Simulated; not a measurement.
BaMg$_{2}$FeH$_{8}$, in the lowest of the structures calculated here: P-3m1 (No. 164), hP12; a = b = 4.535 Å, c = 6.911 Å, α = β = 90.00°, γ = 120.00°; Ba 1b (0.000, 0.000, 0.500); Mg 2d (0.333, 0.667, 0.111); Fe 1a (0.000, 0.000, 0.000); H 6i (0.319, 0.160, 0.135); H 2d (0.333, 0.667, 0.388). The numbers are results of r2SCAN (plane waves to 500 eV, PAW, scalar-relativistic), not measurements. Element references, the lowest calculated here: Fe (Im-3m, ferromagnetic), H (Pa-3, a generated molecular cell), Mg (P6₃/mmc), Ba (Cmcm, a very slightly distorted body-centred cubic cell); gases are represented by their molecular solids.

Predict the formation energy of this P-3m1 form of BaMg2FeH8 from the elements from r2SCAN.

-0.44 eV/atom.

Static energies, no anion corrections, no zero-point energy. Values are rounded to 0.01 eV/atom. The hydride was calculated without spin polarisation, which suits low-spin Fe(II) (d⁶) in octahedral FeH₆ units.
